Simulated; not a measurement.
Cr:
```yaml
crystal:
  lattice:
    - [2.91479, 0.00000, 0.00000]
    - [0.00000, 3.94393, 0.00000]
    - [0.00000, 0.00000, 26.00000]
  atoms:
    - { symbol: Cr, position: [0.00000, 0.00000, 0.50000] }
    - { symbol: Cr, position: [0.50000, 0.50000, 0.50000] }
```
The run is spin-polarised; directions of the spins, atom by atom: ↑ ↓.
Free-standing layer in the xy plane with vacuum along z and no interaction between images.

In-plane strain on the PBE-relaxed layer, atoms relaxed; plane-wave PAW PBE. Strained cells keep their symmetry and size, so buckling under compression is not allowed; words on stability below refer to the unstrained layer.

```csv
strain x / y (%),ΔE (meV/atom),tension xx (N/m),tension yy (N/m),work function (eV)
-4 / -4,30.1,-2.46,-2.05,4.77
-2 / -2,7.1,-1.18,-0.96,4.63
-1 / 0,0.7,-0.44,-0.09,4.58
0 / -1,0.6,-0.06,-0.35,4.55
0 / 0,0.0,0.04,0.02,4.55
0 / 1,0.7,0.14,0.34,4.55
1 / 0,1.0,0.48,0.12,4.52
2 / 2,7.3,1.06,0.82,4.50
4 / 4,26.8,1.90,1.46,4.46
```

Space group Cmmm (flat triangular-type). The layer was typed in or built on a layer type; whether it exists free-standing was not checked. It is flat by the symmetry kept. The cell was relaxed with PBE under the symmetry of its start, as lowered by the spin order; its stability against distortions is not shown here. The final state is antiferromagnetic. Besides it, a ferromagnetic order was run on the undistorted triangular layer, so this is not a proven ground state.

Potentials: the later of the program's two PAW sets.
